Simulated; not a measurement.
RbH (rock salt)

```
CELL_PARAMETERS angstrom
      0.00000     3.00308     3.00308
      3.00308     0.00000     3.00308
      3.00308     3.00308     0.00000
ATOMIC_POSITIONS crystal
  Rb 0.50000 0.50000 0.50000
  H  0.00000 0.00000 0.00000
```

The slice is a {110} plane (indices of the conventional cell) through the point (0.000, 0.000, 0.000) (fractional), spanned by u = [100] and v = [1 -1 -1] in vectors of this cell: u (4.25 Å) and v (6.01 Å, at 90° to u). It covers one period; positions are fractions (u, v).

Method: r2SCAN (plane waves to 500 eV, PAW, scalar-relativistic). k mesh 10×10×10. Inside the PAW spheres the values are not all-electron values, and peaks at nuclei hang on which shells count as valence. RbH was relaxed with its symmetry unable to fall.

### Question
What is the ELF at the density minimum of the shortest Rb–H line in this plane (3.00 Å)?

### Answer
0.1.

### Question
What is the valence density on the shortest Rb–H line in this plane (3.00 Å), at its minimum between the atoms?

### Answer
0.07 e/Å³.

### Question
Predict the map of the valence electron density on the slice.

### Answer
```tsv
v \ u	0.00	0.18	0.35	0.53	0.71	0.88
0.88	-0.7	-1.1	-1.7	-2.0	-1.5	-0.9
0.75	-1.1	-1.4	-2.0	-2.2	-1.8	-1.2
0.62	0.2	-0.3	-1.5	-2.0	-1.1	0.0
0.50	-0.1	0.2	-1.2	-1.8	-0.7	0.3
0.38	0.2	-0.3	-1.5	-2.0	-1.1	0.0
0.25	-1.1	-1.4	-2.0	-2.2	-1.8	-1.2
0.12	-0.7	-1.1	-1.7	-2.0	-1.5	-0.9
0.00	0.2	-0.7	-1.5	-1.8	-1.3	-0.4
```

Values: log₁₀ of the valence density in e/Å³. The scale is logarithmic, as a density can span decades between atoms and voids.
